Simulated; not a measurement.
OsC:
```
CELL_PARAMETERS angstrom
      0.00000     2.17595     2.17595
      2.17595     0.00000     2.17595
      2.17595     2.17595     0.00000
ATOMIC_POSITIONS crystal
  Os 0.00000 0.00000 0.00000
  C  0.50000 0.50000 0.50000
```

Relaxed with PBE. Special points in fractions of this cell's reciprocal vectors: Γ (0.000, 0.000, 0.000); X (0.500, 0.000, 0.500); U (0.625, 0.250, 0.625); K (0.375, 0.375, 0.750); L (0.500, 0.500, 0.500); W (0.500, 0.250, 0.750).

Question: List the band energies nearest the Fermi level at these points for DFT-PBE with PAW potentials.

Answer: In eV from the Fermi level; about four levels below and three above (degenerate sets whole), none deeper than 8.9 eV; … stands for higher levels left out; points with the same levels are listed once.

```
k                          below        above
-  -----------------------------  -----------
Γ  -2.31 -2.31 -0.88 -0.88 -0.88            …
X        -5.88 -2.54 -2.54 -0.87  0.35 0.35 …
U        -6.22 -5.26 -2.24 -0.26  0.98 3.07 …
L        -6.90 -6.90 -0.58 -0.58  0.90 5.46 …
W        -6.35 -6.35 -0.33 -0.33  0.36 1.90 …
```

Space group Fm-3m (rock salt). The start of the workflow was typed in or built on a structure type; neither database checked (COD, Materials Project) lists it. Whether it is the stable phase at ambient conditions was not checked. The cell was relaxed with PBE under the symmetry of its start; its stability against distortions is not shown here. The run is not spin-polarised. Its formation energy is positive at this level, so the cell may be metastable or incomplete. Spin–orbit coupling is left out wherever it is not named.

Potentials: the later of the program's two PAW sets.
